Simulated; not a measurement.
LaN:
```cif
data_La4N4
_chemical_formula_sum 'La4 N4'
_space_group_name_H-M_alt 'Fm-3m'
_space_group_IT_number 225
_space_group_name_Hall '-F 4 2 3'
_cell_length_a 5.30508
_cell_length_b 5.30508
_cell_length_c 5.30508
_cell_angle_alpha 90.000
_cell_angle_beta 90.000
_cell_angle_gamma 90.000
loop_
_atom_site_label
_atom_site_type_symbol
_atom_site_symmetry_multiplicity
_atom_site_Wyckoff_symbol
_atom_site_fract_x
_atom_site_fract_y
_atom_site_fract_z
_atom_site_occupancy
La1 La 4 a 0.00000 0.00000 0.00000 1
N1 N 4 b 0.50000 0.50000 0.50000 1
```
(The calculation used a cell of 2 atoms; values per cell refer to that cell.)

Relaxed with r²SCAN. r²SCAN in a plane-wave PAW code gives a gap of 0.20 eV.

What gap does HSE06 give on the same cell (PAW)?

0.79 eV, 0.58 eV more. The hybrid was solved on a coarser mesh and at special points; its gap is the smallest among all of these.

```json
[
 {"k": "Γ", "v1 r²SCAN": "-0.48", "c1 r²SCAN": "3.05", "v1 HSE06": "…", "c1 HSE06": "…"},
 {"k": "X", "v1 r²SCAN": "0.00", "c1 r²SCAN": "0.20", "v1 HSE06": "0.00", "c1 HSE06": "0.79"},
 {"k": "L", "v1 r²SCAN": "-2.15", "c1 r²SCAN": "3.72", "v1 HSE06": "…", "c1 HSE06": "…"},
 {"k": "W", "v1 r²SCAN": "-0.45", "c1 r²SCAN": "2.90", "v1 HSE06": "…", "c1 HSE06": "…"},
 {"k": "K", "v1 r²SCAN": "-0.30", "c1 r²SCAN": "1.91", "v1 HSE06": "…", "c1 HSE06": "…"}
]
```

Top valence (v1) and lowest conduction level (c1) in eV from each method's valence maximum (which need not be a listed point): supply the withheld HSE06 values.


- W, v1 HSE06: -0.43
- W, c1 HSE06: 3.98
- Γ, v1 HSE06: -0.29
- Γ, c1 HSE06: 3.81
- L, v1 HSE06: -2.18
- L, c1 HSE06: 5.53
- K, v1 HSE06: -0.31
- K, c1 HSE06: 2.71

Cost on shared cores: the r²SCAN run (SCF on a 9×9×9 mesh, then bands and DOS) roughly 12 core-seconds, the HSE06 run (SCF on 7×7×7, then a few points) very roughly 2.0 core-minutes; the tasks are unlike.

The start of the workflow was typed in or built on a structure type; the Crystallography Open Database files this formula in space group No. 225, but the cells were not matched. Its standing as an ambient phase is unchecked. Symmetry was held in the r²SCAN relaxation; whether a distortion lowers the energy is not shown. Scalar-relativistic: spin–orbit coupling is off unless named, which matters more the heavier the elements.

Potentials: the earlier of the program's two PAW sets.
